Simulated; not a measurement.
**RaSe in the WC-type structure**

Level of theory: DFT, PBE with spin–orbit coupling, two-component spinors; plane waves to 600 eV with PAW datasets, Γ-centred 6×6×6 mesh, 0.05 eV Gaussian smearing. The datasets are the program's generated set soft_2.

```xyz
2
Lattice="4.6563 0.0000 0.0000 -2.3282 4.0325 0.0000 0.0000 0.0000 4.2489" Properties=species:S:1:pos:R:3 pbc="T T T"
Ra    0.0000    0.0000    0.0000
Se    2.3282    1.3442    2.1244
```

This is a trial structure: the heavier alkaline earths' oxides and chalcogenides take the rock-salt structure.

The pressure at this geometry is -0.1 GPa.

Which orbitals make up the states within about 0.6 eV of the valence edge?

Se 4p 97 % (shares among the projected shells); the gap is 1.64 eV. The projected shells catch only 45 % of the states at the conduction edge, which lie mostly on empty orbitals that aren't projected.

Density of states (tetrahedra, averaged over 0.3 eV; states/eV per cell of 2 atoms; energy in eV from the Fermi level):

```csv
E (eV),DOS
-3.40,0.00
-3.10,0.16
-2.80,1.68
-2.50,4.34
-2.20,1.77
-1.90,3.07
-1.60,6.02
-1.30,2.79
-1.00,0.18
-0.70,0.00
-0.40,0.00
-0.10,0.00
0.20,0.00
0.50,0.00
0.80,0.00
1.10,0.02
1.40,0.16
1.70,0.93
2.00,3.04
2.30,2.16
2.60,0.82
2.90,0.44
3.20,1.18
```

Formal charges Ra²⁺, Se²⁻ balance and leave closed shells on every ion, so a band insulator is expected, and the gap is 1.64 eV.

Semilocal functionals underestimate band gaps, commonly by a third or more.

Wall-clock times with 2 atoms in the input: PBE single point with spin-orbit coupling, 22 s; PBE single point, 25 s. They ran on 2 threads of AMD EPYC 7B13 (Zen 3). Launch command: `dft run input.yaml --threads 2 --pin off --max-ram 3072MiB --backend cpu --events-out ev --progress --plain --runs-dir out`. Each time covers all that its run computed. The hosts were shared, so the times are rough. The program was a development build.
